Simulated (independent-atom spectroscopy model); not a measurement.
X-ray reflectivity of La / Si

Model calculation of the specular X-ray reflectivity by Parratt recursion with Névot-Croce roughness and Henke factors; no beam divergence or background; θ is the grazing angle of incidence, not 2θ. Photon energy 8047.8 eV; layers from the top.

```csv
layer,density (g/cm³),thickness (nm),roughness of its top (nm)
La,5.97,6.3,0.81
Si,2.33,substrate,0.48
```

```csv
θ (°),log₁₀ R
0.1,-0.05
0.15,-0.09
0.2,-0.15
0.25,-0.42
0.3,-0.63
0.35,-0.84
0.4,-1.05
0.45,-1.28
0.5,-1.53
0.55,-1.81
0.6,-2.13
0.65,-2.51
0.7,-2.98
0.75,-3.56
0.8,-3.89
0.85,-3.64
0.9,-3.43
0.95,-3.34
1,-3.33
1.05,-3.37
1.1,-3.46
1.15,-3.60
1.2,-3.78
1.25,-4.02
1.3,-4.33
1.35,-4.76
1.4,-5.41
1.45,-6.30
1.5,-5.60
1.55,-5.20
1.6,-5.02
1.65,-4.94
1.7,-4.94
1.75,-4.99
1.8,-5.08
1.85,-5.21
1.9,-5.37
1.95,-5.57
2,-5.80
2.05,-6.03
```

The reflectivity stays below one half from 0.25° on. Away from its ends the grid shows 2 minima deeper than 0.02 in log₁₀ R, and log₁₀ R is -6.0 at 2.05°.
